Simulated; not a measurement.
**Ti3Si2: balancing the decomposition**

All numbers below come from DFT PBE, scalar-relativistic, plane waves, PAW. All cells share a 420 eV cutoff and Γ-centred k meshes spaced at most about 0.3 Å⁻¹ (about 0.25 or finer for metals, 2π included). No spin polarisation.

The zero of energy is the elements' standard structures at the same level; no fitted shifts are applied.

These are static total energies at zero pressure.

A trial structure of Ti3Si2 (reached from: Mg3Sb2 type (P-3m1); relaxed: space group P-3m1 (No. 164), a = 4.308 Å, c = 5.286 Å) has a formation energy of -0.370 eV/atom. At its composition the lowest mixture among the elements and 6 reference phases computed alike (others may be missing) consists of these:

```tsv
phase	source	ΔE_f (eV/atom)
Ti5Si4 (P4_12_12)	Materials Project	-0.795
Ti5Si3 (P6_3/mcm)	COD	-0.775
```

Question: Write the balanced decomposition and find its energy per atom, per formula unit and per mole of formula units.

Answer: Balancing Ti and Si gives 5 Ti3Si2 → Ti5Si4 + 2 Ti5Si3. The left side holds 25 atoms, and the products take 9/25 (Ti5Si4) and 16/25 (Ti5Si3) of them. The mixture therefore lies at 9/25 × (-0.795) + 16/25 × (-0.775) = -0.782 eV/atom. The reaction energy is -0.782 − (-0.370) = -0.412 eV/atom. Times 5 atoms that is -2.060 eV per Ti3Si2, and times 96.485 it is -199 kJ per mole of Ti3Si2. Decomposition is downhill, so the trial structure is unstable against this mixture.
